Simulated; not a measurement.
# Cs₆AlSb₃: ²⁷Al NMR of the central transition

Cell: an entry of the Crystallography Open Database (COD).

Space group P2_1/m (No. 11); a = 10.8446, b = 6.5069, c = 12.7074 Å, β = 100.95°.

```
site  Wyckoff  site symmetry       x       y       z
 Cs1       2e              m  0.6186  0.2500  0.1741
 Cs3       2e              m  0.2549  0.2500  0.2831
 Cs5       2e              m  0.9576  0.2500  0.4230
 Cs7       2e              m  0.5988  0.2500  0.8657
 Cs9       2e              m  0.6316  0.2500  0.5190
Cs11       2e              m  0.9475  0.2500  0.0518
  Al       2e              m  0.8244  0.7500  0.2209
Sb15       2e              m  0.6883  0.7500  0.3753
Sb17       2e              m  0.0701  0.7500  0.2679
Sb19       2e              m  0.7126  0.7500  0.0188
```

One atom of each set is listed.

All values are calculated (DFT, PBE, plane waves and PAW, scalar-relativistic, 420 eV cutoff, Γ-centred 3×5×3 k-points, Fermi–Dirac smearing 0.02 eV), not measured.

²⁷Al has I = 5/2 and Q = 146.6 mb (Pyykkö 2018); at 23.5 T its Larmor frequency is ν₀ = 260.9 MHz. Only the quadrupole interaction is simulated: positions count from each site's isotropic chemical shift, and J coupling is left out, as are shift anisotropy and dipolar coupling, which fast spinning averages.

Simulated pattern of one Al site (fast magic-angle spinning, Gaussian broadening 0.4 kHz):

```
offset (kHz)  height
      -14.45       0
      -14.10       0
      -13.75       4
      -13.39       6
      -13.04       6
      -12.69       6
      -12.34       6
      -11.98       6
      -11.63       7
      -11.28       7
      -10.93       7
      -10.57       7
      -10.22       7
       -9.87       8
       -9.52       9
       -9.16      25
       -8.81      52
       -8.46      74
       -8.10      82
       -7.75      62
       -7.40      53
       -7.05      49
       -6.69      46
       -6.34      45
       -5.99      44
       -5.64      44
       -5.28      44
       -4.93      45
       -4.58      46
       -4.23      48
       -3.87      51
       -3.52      56
       -3.17      64
       -2.82      82
       -2.46     100
       -2.11      80
       -1.76      60
       -1.41      20
       -1.05       1
       -0.70       0
```

(1) Which |C_Q| and η does the pattern imply?

Results:

(1) The pattern spans 12.3 kHz before broadening and its centre of gravity is at -5.54 kHz, which fixes P_Q; the places of the horns and steps fix η. That gives P_Q = 15.5 MHz, |C_Q| = 15.5 MHz and η = 0.13. The sign of C_Q can't be read from the pattern.

At Al V_zz stands upright on the plane through its three neighbours (within 1°).

Without spin–orbit coupling (the program notes it for Sb) the gradients can shift by some per cent, and by up to a factor of two, as the program warns.

Timing: the run behind this (20 atoms in its input) needed 1.8 min (wall time) on one thread of Intel Xeon 6975P-C (Granite Rapids). Launch command: `dft run input.yaml --threads 1 --pin off --max-ram 3072MiB --backend cpu --events-out ev --progress --plain --runs-dir out`. The host was shared with other jobs. The program was a development build.
